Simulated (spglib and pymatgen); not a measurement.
Space group P6/mmm (No. 191); a = b = 3.111 Å, c = 3.345 Å, α = β = 90.00°, γ = 120.00°

```tsv
atom	site	symmetry	x	y	z
Nb	1a	6/mmm	0.0000	0.0000	0.0000
B	2d	-6m2	0.3333	0.6667	0.5000
```

Task: Compute the powder pattern for Fe Kα radiation (λ = 1.93735 Å).

Result: Simulated powder pattern, Fe Kα, λ = 1.93735 Å (kinematic, ideal powder, no thermal factors, no anomalous dispersion; the 30 strongest lines at most, above 1 %, up to 2θ = 90°):

| 2θ (°) | I/Imax (%) | hkl |
|---|---|---|
| 33.66 | 37 | (0001) |
| 42.14 | 77 | (1 0 -1 0) |
| 54.99 | 100 | (1 0 -1 1) |
| 70.78 | 9.0 | (0002) |
| 77.03 | 21 | (1 1 -2 0) |
| 85.95 | 22 | (1 0 -1 2) |
| 86.75 | 19 | (1 1 -2 1) |

Coordinates from mp-450 of the Materials Project (computed, not measured). Worked out with spglib and pymatgen to 0.01 Å.
